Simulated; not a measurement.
Two-dimensional BaS, first-principles data

BaS:
```
CELL_PARAMETERS angstrom
      5.26289     0.00000     0.00000
     -2.63144     4.55779     0.00000
      0.00000     0.00000    33.00000
ATOMIC_POSITIONS crystal
  Ba 0.33333 0.66667 0.45282
  S  0.66667 0.33333 0.45424
  S  0.33333 0.66667 0.54576
  Ba 0.66667 0.33333 0.54718
```
Free-standing layer in the xy plane with vacuum along z and no interaction between images.

Method: the unnamed program at the PBE level (PAW). Lattice and atoms are relaxed at this level; other levels are named.

Structure:

```json
{
 "In-plane lattice": "a = 5.263 Å",
 "distance_between_the_outermost_nuclei": "3.11 Å"
}
```

Electronic structure:

```json
{
  "band_gap": "2.75 eV (indirect)",
  "valence_band_maximum": "at K",
  "conduction_band_minimum": "at Γ",
  "Ionisation potential (Kohn–Sham)": "4.13 eV",
  "Electron affinity (Kohn–Sham)": "1.39 eV",
  "Electron effective mass, in the valley at Γ": "0.63 mₑ",
  "Hole effective mass, in the valley at K": "1.4 mₑ",
  "Electron effective mass with spin–orbit coupling, in the valley at Γ": "0.63 mₑ",
  "Hole effective mass with spin–orbit coupling, in the valley at K": "1.4 mₑ",
  "Gap with spin–orbit coupling": "2.73 eV"
}
```

Space group P-3m1. The layer was typed in or built on a layer type; whether it exists free-standing was not checked. Symmetry was held in the PBE relaxation; its stability against distortions is not shown here. Scalar-relativistic: spin–orbit coupling is off unless named, which matters more the heavier the elements.

Potentials: the later of the program's two PAW sets.
